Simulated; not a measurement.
Total density of states per atom from PBEsol in a plane-wave PAW code, in 0.25 eV bins, energy from the Fermi level:

| E (eV) | states/eV/atom |
|---|---|
| -7.85 | 0.00 |
| -7.60 | 0.00 |
| -7.35 | 0.32 |
| -7.10 | 0.45 |
| -6.85 | 0.71 |
| -6.60 | 0.46 |
| -6.35 | 0.24 |
| -6.10 | 0.34 |
| -5.85 | 0.33 |
| -5.60 | 0.27 |
| -5.35 | 0.23 |
| -5.10 | 0.18 |
| -4.85 | 0.23 |
| -4.60 | 0.32 |
| -4.35 | 0.29 |
| -4.10 | 0.32 |
| -3.85 | 0.41 |
| -3.60 | 0.51 |
| -3.35 | 0.50 |
| -3.10 | 0.51 |
| -2.85 | 0.59 |
| -2.60 | 0.59 |
| -2.35 | 0.77 |
| -2.10 | 0.88 |
| -1.85 | 0.63 |
| -1.60 | 0.49 |
| -1.35 | 0.50 |
| -1.10 | 0.42 |
| -0.85 | 0.24 |
| -0.60 | 0.14 |
| -0.35 | 0.09 |
| -0.10 | 0.03 |
| 0.15 | 0.01 |
| 0.40 | 0.11 |
| 0.65 | 0.51 |
| 0.90 | 0.51 |
| 1.15 | 0.40 |
| 1.40 | 0.24 |
| 1.65 | 0.16 |
| 1.90 | 0.52 |
| 2.15 | 0.51 |
| 2.40 | 0.57 |
| 2.65 | 0.47 |
| 2.90 | 0.54 |
| 3.15 | 0.52 |
| 3.40 | 0.55 |
| 3.65 | 0.59 |
| 3.90 | 0.63 |
| 4.15 | 0.62 |
| 4.40 | 0.57 |
| 4.65 | 0.54 |

Task: Which of these materials gives this?
(A) In3GaSbAs3, Pmm2 (Pearson symbol oP8)
(B) GaAs, Pa-3 (Ga on 8c, As on 8c)
(C) BAs, P6_222 (B on 3d, As on 3c)
(D) GaIr3N, anti-perovskite

Result: B, GaAs, Pa-3 (Ga on 8c, As on 8c). Within 0.5 eV of the Fermi level: As 4p 53 %, Ga 4p 24 %, Ga 4s 13 %, As 4s 7 %. Projections are on Löwdin-orthogonalised atomic valence shells; empty p or d shells of many metals are not among them.

The first step of the workflow began from a Materials Project structure, measured or hypothetical; the Crystallography Open Database copy checked does not list it. It is not the phase usual at ambient conditions (space group No. 216). Symmetry was held in the PBEsol relaxation; whether a distortion lowers the energy is not shown. Scalar-relativistic: spin–orbit coupling is off unless named, which matters more the heavier the elements.

Potentials: the earlier of the program's two PAW sets. The files were generated under PBE; for other functionals the program regenerates the frozen cores, and for LDA and PBEsol the local potential too.
